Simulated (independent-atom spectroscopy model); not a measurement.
## SrBiO₃: microprobe k-ratios

Material: SrBiO₃, density 7.356 g/cm³ (from a DFT-relaxed cell). k-ratios are calculated against notional pure-element standards by Monte Carlo with 8000 tracks; absorption is included, secondary fluorescence is not, and H to Be give no line. Absorption of lines under 1 keV comes from tables that are poor there, so their k-ratios are uncertain by tens of per cent; lines near an edge of the matrix are ill-defined too.

Beam 15 keV at normal incidence, take-off angle 40°.

```
 line  mass share (%)  k-ratio  k / mass fraction  escaping fraction  mean depth (nm)
Sr Lα            25.4    0.230               0.90               0.71              240
Bi Mα            60.6    0.490               0.81               0.73              240
 O Kα            13.9   0.0502               0.36               0.18              270
```

Run: 0.56 s of CPU time on 1 thread of Intel(R) Xeon(R) Processor @ 2.60GHz (shared host), peak memory 0.87 GiB. The time includes the standards where they had not yet been cached.
